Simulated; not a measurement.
## Is this AlO₃ stable against decomposition?

All numbers below come from DFT PBE, scalar-relativistic, plane waves, PAW. All cells share a 420 eV cutoff and Γ-centred k meshes spaced at most about 0.3 Å⁻¹ (about 0.25 or finer for metals, 2π included). Spin is collinear in cells that carry moments; the others ran without spin or lost their moments.

The zero of energy is the elements' standard structures at the same level (O₂ as a molecule); no fitted shifts are applied.

All energies are static (0 K, no zero-point motion). The magnetic state reached may not be the lowest.

The competitors are the elements and 4 reference phases of this chemical system (from databases or known types: Al11O18, Al2O, Al2O3, AlO2), relaxed at the same level; some compounds that the Crystallography Open Database lists (AlO) aren't among them, so the margin is a lower bound.

The candidate was reached from: perovskite family, tilts a+b-b-, changed on relaxing.

```yaml
crystal:
  lattice:
    - [2.46624, -2.79102, 0.00000]
    - [2.46624, 2.79102, 0.00000]
    - [0.00000, 0.00000, 3.70024]
  atoms:
    - { symbol: Al, position: [0.00000, 0.00000, 0.00000] }
    - { symbol: O, position: [0.00000, 0.00000, 0.50000] }
    - { symbol: O, position: [0.00000, 0.50000, 0.00000] }
    - { symbol: O, position: [0.50000, 0.00000, 0.00000] }
```

Task: Where does it stand against these competitors?

Result: Not stable. Its formation energy is -1.022 eV/atom. The lowest competing mixture at this composition is this:

```csv
phase,space group,source,share of atoms,ΔE_f (eV/atom)
O₂ gas,-,element,0.3750,0.000
Al2O3,R-3c (No. 167),Materials Project,0.6250,-2.978
```

The mixture lies at -1.861 eV/atom, and the candidate lies at least 0.84 eV/atom above it. The candidate matches no cell in the subsets of the Crystallography Open Database and the Materials Project at hand. Such a cell could exist only far from equilibrium. It carries parallel moments up to 0.9 μB.
